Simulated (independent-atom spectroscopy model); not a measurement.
Calculated with the Sherman equation for a thick sample under monochromatic light: primary fluorescence only, ideal detector. Only a fixed set of main lines is modelled (Kα, Kβ; from Sc Lℓ, Lη, Lα, Lβ1-4,6,15, Lγ1-3; from Gd Mα and Mβ, which are rough), and Siegbahn partners within 80 eV are merged at their weighted mean. Lines under 1 keV or 0.3 % are left out. Conditions: 20.216 keV photons, incidence 45°, take-off 45° from the surface.

Problem. Every element of the compound shows at least one peak. Which elements are present, and in what ratio?

```
energy (keV)  relative intensity
       2.696                 5.8
       2.834                 2.2
       2.906                 1.5
       3.001                0.50
       5.895               100.0
       6.490                17.0
```

Solution. MnRh. Assignments: 2.696 Rh Lα1,2, 2.834 Rh Lβ1, 2.906 Rh Lβ3,4, 3.001 Rh Lβ2,15, 5.895 Mn Kα1,2, 6.490 Mn Kβ1,3. In a thick sample the intensity ratios also depend on absorption in the matrix, so the composition follows only by matching a full calculation.
